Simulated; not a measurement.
Write an input for a single-point calculation of Cm with LDA (scalar-relativistic), a cutoff of 420 eV (density cutoff 4 times that), a Γ-centred 6×6×2 mesh and Gaussian smearing of 0.05 eV, with collinear spin, starting moments 7.00, 7.00, 7.00, 7.00 μB on the atoms in order. Forces, stress and eigenvalues are wanted, and also Löwdin populations. The structure:
```
Cm
1.0
     3.5951754152    0.0000000000    0.0000000000
    -1.7975877076    3.1135132405    0.0000000000
     0.0000000000    0.0000000000   11.5675007388
Cm
4
Direct
  0.0000000000 0.0000000000 0.0000000000
  0.0000000000 0.0000000000 0.5000000000
  0.3333333333 0.6666666667 0.2500000000
  0.6666666667 0.3333333333 0.7500000000
```

```yaml
crystal:
  lattice:
    - [3.5951754152, 0.0, 0.0]
    - [-1.7975877076, 3.1135132405, 0.0]
    - [0.0, 0.0, 11.5675007388]
  atoms:
    - { symbol: Cm, position: [0.0, 0.0, 0.0], spin: 7.0 }
    - { symbol: Cm, position: [0.0, 0.0, 0.5], spin: 7.0 }
    - { symbol: Cm, position: [0.3333333333, 0.6666666667, 0.25], spin: 7.0 }
    - { symbol: Cm, position: [0.6666666667, 0.3333333333, 0.75], spin: 7.0 }
basis:
  ecutwfc: 420
  ecutrho_ratio: 4
kpoints:
  mp_grid: { grid: [6, 6, 2] }
hamiltonian:
  xc: lda
scf:
  occupations: { method: gaussian, width: 0.05 }
output:
  forces: true
  stress: true
  eigenvalues: true
  populations: true
magnetization:
  spin_polarized: true
```

Run as written, it has 72 valence electrons, 2475 plane waves at Γ, 24 symmetry operations and 14 irreducible k-points; it took 10 SCF iterations in all.

The LDA single point behind this (4 atoms in its input) took 3.7 s (wall time) on 4 threads (processor not recorded). The program was a development build.
